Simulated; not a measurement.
**Ra2PCl (space group R-3m, from a cell of Ba2PCl)**

Method: PBE, scalar-relativistic; no spin polarisation; PAW, 600 eV, 6×6×6 k-mesh, Gaussian smearing of 0.05 eV; PAW files: the program's generated set soft_2.

```
CELL_PARAMETERS angstrom
2.39890 1.38500 7.92036
-2.39890 1.38500 7.92036
0.00000 -2.77001 7.92036
ATOMIC_POSITIONS crystal
Ra 0.24020 0.24020 0.24020
Ra 0.75980 0.75980 0.75980
P 0.50000 0.50000 0.50000
Cl 0.00000 0.00000 0.00000
```

The start was a prototype's sites filled with these elements, not a measured cell.

The run above is the reference. The same cell was run again with other input settings; several of them aren't fit for production, so the rows show the settings' effect and aren't properties of the material.

```tsv
keys changed	outcome	ΔE (meV/atom)	P (GPa)	gap on the mesh (eV)	cell moment (μB)	largest force component (eV/Å)	SCF iterations	rough core-seconds	new warnings
none (reference)	converged	0.0	0.0	1.34	–	0.007	–	–	–
basis.xc_grid: 3; hamiltonian.pseudopotentials: {"kind": "nc", "accuracy": "standard"}	converged	–	0.0	1.33	–	0.002	11	15	cutoff below recommended
kpoints.mp_grid.grid: [6, 6, 6] → [4, 4, 4]	converged	0.9	0.0	1.33	–	0.005	12	8	–
scf.initial_density.chi_scale: 0.3	converged	0.0	0.0	1.34	–	0.006	13	21	–
scf.algorithm: "density_mixing"; hamiltonian.xc: "pbe" → "pbesol"; crystal.symmetry: {"detect": false}	converged	–	-1.4	1.21	–	0.019	12	80	–
kpoints.mp_grid.grid: [6, 6, 6] → [2, 2, 2]; basis.ecutrho_ratio: 5 → 8	converged	30.1	-0.3	1.29	–	0.100	12	6	–
scf.lower_state_search: "off"; scf.initial_density.chi_scale: 0.0	converged	0.0	0.0	1.34	–	0.007	8	20	–
```

ΔE is the energy with the smearing extrapolated to zero. It is left out where the change alters the Hamiltonian or the spin treatment. The varied runs start from atomic densities (corrected by the program's trained start where that serves), with the default search for lower states unless a row changes it.

(1) What happens with these changes: basis.ecutwfc: 600 → "33.1 Ry"?

(2) What happens with these changes: kpoints.mp_grid.grid: [6, 6, 6] → [3, 3, 3]?

Answers:

(1) outcome converged, ΔE (meV/atom) 0.2, P (GPa) 0.0, gap on the mesh (eV) 1.34, largest force component (eV/Å) 0.007, SCF iterations 12, rough core-seconds 11, new warnings cutoff below recommended.

(2) outcome converged, ΔE (meV/atom) 8.0, P (GPa) 0.0, gap on the mesh (eV) 1.35, largest force component (eV/Å) 0.031, SCF iterations 11, rough core-seconds 6.

Changing scf.initial_density.chi_scale only steers the path to self-consistency, so the energy stays within 0.5 meV/atom.

Other pseudopotential files need their own cutoff; where it is too low, pressure and moments show the cutoff and not the files.

1 further run (cut off, refused for memory, with changed atoms or starts, or in doubt) is left out.

Of the reference: Semilocal functionals underestimate band gaps, commonly by a third or more. For elements this heavy, spin–orbit coupling would shift levels and gaps; it isn't included here.

Hardware used for the timed runs behind this: 2 threads of Arm Neoverse V2. The hosts were shared, and the program was a development build.
